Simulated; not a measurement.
CHF3 on a (100) slab of Si (Fd-3m (No. 227)), 6 planes, outer planes Si (top) and Si (bottom), its top face paired into buckled dimers, its bottom face closed with Cl, 1 a cell of 58.8 Å², relaxed and still whole (its atoms last):

```yaml
crystal:
  lattice:
    - [7.66719, 0.00000, 0.00000]
    - [0.00000, 7.66719, 0.00000]
    - [0.00000, 0.00000, 28.89780]
  atoms:
    - { symbol: Si, position: [0.40651, 0.25000, 0.34352] }
    - { symbol: Si, position: [0.40651, 0.75000, 0.34352] }
    - { symbol: Si, position: [0.09349, 0.25000, 0.34352] }
    - { symbol: Si, position: [0.09349, 0.75000, 0.34352] }
    - { symbol: Si, position: [0.50000, 0.50000, 0.39042] }
    - { symbol: Si, position: [0.50000, 0.00000, 0.39042] }
    - { symbol: Si, position: [0.00000, 0.50000, 0.39042] }
    - { symbol: Si, position: [0.00000, 0.00000, 0.39042] }
    - { symbol: Si, position: [0.74968, 0.49985, 0.43335] }
    - { symbol: Si, position: [0.74963, 0.99971, 0.43337] }
    - { symbol: Si, position: [0.25072, 0.49989, 0.44091] }
    - { symbol: Si, position: [0.25078, 0.99981, 0.44089] }
    - { symbol: Si, position: [0.75930, 0.74980, 0.47904] }
    - { symbol: Si, position: [0.75886, 0.24975, 0.47900] }
    - { symbol: Si, position: [0.24771, 0.74989, 0.48889] }
    - { symbol: Si, position: [0.24767, 0.24976, 0.48885] }
    - { symbol: Si, position: [0.98831, 0.74919, 0.53287] }
    - { symbol: Si, position: [0.98806, 0.25027, 0.53268] }
    - { symbol: Si, position: [0.51243, 0.74968, 0.53099] }
    - { symbol: Si, position: [0.51221, 0.25015, 0.53105] }
    - { symbol: Si, position: [0.93696, 0.99995, 0.57888] }
    - { symbol: Si, position: [0.93784, 0.49942, 0.57929] }
    - { symbol: Si, position: [0.64893, 0.99987, 0.55795] }
    - { symbol: Si, position: [0.64947, 0.49998, 0.55820] }
    - { symbol: Cl, position: [0.50301, 0.24996, 0.27687] }
    - { symbol: Cl, position: [0.50294, 0.74982, 0.27685] }
    - { symbol: Cl, position: [0.99758, 0.24992, 0.27680] }
    - { symbol: Cl, position: [0.99752, 0.74989, 0.27681] }
    - { symbol: F, position: [0.80113, 0.54053, 0.70629] }
    - { symbol: C, position: [0.63298, 0.49527, 0.71242] }
    - { symbol: F, position: [0.54085, 0.54796, 0.67490] }
    - { symbol: F, position: [0.57080, 0.58052, 0.74982] }
    - { symbol: H, position: [0.62042, 0.35347, 0.71700] }
```

These are results of DFT PBE+D3(BJ), scalar-relativistic, plane waves, PAW, not measurements. Plane waves to 420 eV, a k mesh through Γ of 2×2×1 on the computed 33-atom cell and Gaussian smearing (0.05 eV); no spin polarisation. A dipole correction removes the field between periodic images along c.

It binds with 0.09 eV a molecule against the clean slab and the free molecule (no zero-point or thermal terms); its shortest contact is F–Si 3.49 Å. Take first-order desorption with no barrier to adsorption, no reaction on the face and an assumed prefactor of 10^13 s⁻¹.

(1) How long does a molecule stay at 400 K?

(2) Where does its peak lie in a desorption experiment heated at 2 K/s?

(3) Is this physisorption or chemisorption?

An atom lies near a switch of its D3 coefficient C6 between reference coordination numbers, so the dispersion energy changes steeply there and can make or shift the minimum.

## Answers

(1) τ = ν⁻¹·exp(E/k_BT) with k_BT = 0.0345 eV: E/k_BT = 2.6, so τ ≈ 1×10^-12 s. At about one hit a site a second (10⁻⁶ mbar) the coverage is near τ × 1 s⁻¹, so a layer needs more than atmospheric pressure.

(2) The peak obeys E/(k_B·T_p²) = (ν/β)·exp(−E/k_BT_p). Solving gives T_p ≈ 35 K (E/k_BT_p = 29.4). An error of 0.1 eV in E moves it by about 39 K, and larger molecules have larger prefactors, which lowers it.

(3) The tightest contact, F–Si 3.49 Å, is 2.08 times the sum of covalent radii, and deformation and lateral interaction add up to 0.00 eV; under 0.01 e cross the plane between them. This is physisorption.

Wall-clock times, where recorded: PBE+D3(BJ) cell relaxation (2 atoms), 4.2 s on 2 threads; PBE+D3(BJ) single point (3 runs, 5 to 33 atoms), 6.7 to 22 s each on 4 threads; PBE+D3(BJ) relaxation (4 runs, 5 to 33 atoms), 15 s to 11 min each on 4 threads. They ran on various AMD EPYC and Intel Xeon processors. Launch command of the longest: `dft run input.yaml --threads 4 --pin off --max-ram 10240MiB --backend cpu --events-out ev --progress --plain --runs-dir out`. Each time covers all that its run computed. The hosts were shared, and the program was a development build.
